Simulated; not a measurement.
ZnGeP2 (chalcopyrite)

```xyz
8
Lattice="-2.7121 2.7121 5.3547 2.7121 -2.7121 5.3547 2.7121 2.7121 -5.3547" Properties=species:S:1:pos:R:3 pbc="T T T"
Zn     0.0000     2.7121     2.6773
Zn     0.0000     0.0000     0.0000
Ge     2.7121     0.0000     2.6773
Ge     0.0000     0.0000     5.3547
P      1.3561     1.3651    -1.3387
P      1.3561     1.3471     4.0160
P      4.0592     1.3561     1.3387
P     -1.3471     1.3561     6.6934
```

E(V) scan at fixed shape, V₀ the volume above. The atoms relax within the cell's symmetry.

The numbers are results of PBEsol (plane waves to 420 eV, PAW, scalar-relativistic), not measurements. k mesh 9×9×9 (Γ-centred), Fermi-Dirac smearing 0.05 eV. Compression counts positive. Relaxed ZnGeP2 has the space group of a phase filed in the COD or a table of measured cells, and wasn't matched to it further. ZnGeP2 was relaxed with its symmetry unable to fall.

At one point of the scan the stress tensor (GPa) is:

```
   11.1      0.0      0.0
    0.0     11.1      0.0
    0.0      0.0     11.1
```

Question: Which point is it?
A) V/V₀ = 0.950
B) V/V₀ = 0.925
C) V/V₀ = 0.975
D) V/V₀ = 0.900

Answer: D, V/V₀ = 0.900

(Under strain, the slope of the energy per volume gives the stress and its curvature an elastic modulus.)
